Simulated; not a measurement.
GeF2 in 7 trial structures

GeF2 was placed in 7 structures, taken from a database of computed structures, borrowed from other compounds or built from prototypes, and relaxed with PBEsol and then r2SCAN+rVV10, symmetry kept. Energies are static, from a final single point; gaps are the least over its mesh and special points. Computed values for non-magnetic cells; some structures come from databases, others from prototypes and may be hypothetical.

```csv
start,ends in,volume (Å³/atom),"energy, r2SCAN+rVV10 (meV/atom)","gap, r2SCAN+rVV10 (eV)",shaken (PBEsol)
MoS2 type (No. 160),R3m,14.40,514,3.01,falls 391 meV
ZrS2 type (No. 164),P-3m1,14.22,348,1.96,falls 193 meV
CaF2 type (No. 225),Fm-3m,13.54,253,4.17,falls 131 meV
SiS2 type (No. 72),I4/mcm,13.17,413,0.93,not tested
TiO2 type (No. 15),C2/c,15.29,18,4.18,returns (6 atoms)
SnS2 type (No. 186),P6_3mc,15.25,178,4.40,not tested
database cell P2_12_12_1 (12 atoms),P2_12_12_1,15.22,0,4.44,not tested
```
Energies count from the lowest cell; the last column tells what a randomly displaced small cell does when relaxed without symmetry, which tests only the distortions that fit it.

Of the symmetric cells the lowest is the one started from database cell P2_12_12_1 (12 atoms), which ends in P2_12_12_1 (No. 19), 18 meV an atom below the next (TiO2 type (No. 15)). With PBEsol some shaken cells land within 15 meV an atom of the lowest symmetric one. Other structures, not tried here, could lie lower.

The falls are PBEsol's, in meV an atom on the shaken cell's own mesh; a cell that falls isn't a minimum, and its place in the table may change once it distorts.

The cells in order of energy (the first three):
- database cell P2_12_12_1 (12 atoms): P2_12_12_1, 15.22 Å³ an atom. Ge is surrounded by 3 F at 1.83–2.11 Å; F is surrounded by 2 Ge at 1.89–2.11 Å; F is surrounded by 1 Ge at 1.83 Å.
- TiO2 type (No. 15): C2/c, 15.29 Å³ an atom. Ge has 4 F at 1.88–2.22 Å; F has 2 Ge at 1.88–2.22 Å.
- SnS2 type (No. 186): P6_3mc, 15.25 Å³ an atom. Ge has 4 F at 1.81–2.24 Å; F has 1 Ge at 1.81 Å; F has 3 Ge at 2.24 Å.

The lowest symmetric cell:
```yaml
crystal:
  lattice:
    - [4.44544, 0.00000, 0.00000]
    - [0.00000, 5.12925, 0.00000]
    - [0.00000, 0.00000, 8.01237]
  atoms:
    - { symbol: Ge, position: [0.25149, 0.99412, 0.62703] }
    - { symbol: Ge, position: [0.75149, 0.50588, 0.37297] }
    - { symbol: Ge, position: [0.74851, 0.49412, 0.87297] }
    - { symbol: Ge, position: [0.24851, 0.00588, 0.12703] }
    - { symbol: F, position: [0.43204, 0.76613, 0.78373] }
    - { symbol: F, position: [0.93204, 0.73387, 0.21627] }
    - { symbol: F, position: [0.56796, 0.26613, 0.71627] }
    - { symbol: F, position: [0.06796, 0.23387, 0.28373] }
    - { symbol: F, position: [0.95988, 0.08779, 0.97206] }
    - { symbol: F, position: [0.45988, 0.41221, 0.02794] }
    - { symbol: F, position: [0.04012, 0.58779, 0.52794] }
    - { symbol: F, position: [0.54012, 0.91221, 0.47206] }
```

The runs are scalar-relativistic, without spin-orbit coupling.

Wall times with 3 to 12 atoms in the input: r2SCAN+rVV10 single point (7 runs), 3.3 to 57 s each; r2SCAN+rVV10 relaxation (7 runs), 5.5 s to 5.6 min each; PBEsol relaxation (11 runs), 2.3 s to 20 min each. They ran on 2 to 4 threads of various Arm Neoverse and Intel Xeon processors. Launch command of the longest: `dft run input.yaml --threads 2 --pin off --max-ram 2211MiB --backend cpu --events-out ev --progress --plain --runs-dir out`. The times give a sense of scale, and aren't a controlled comparison. The hosts were shared, and the program was a development build.
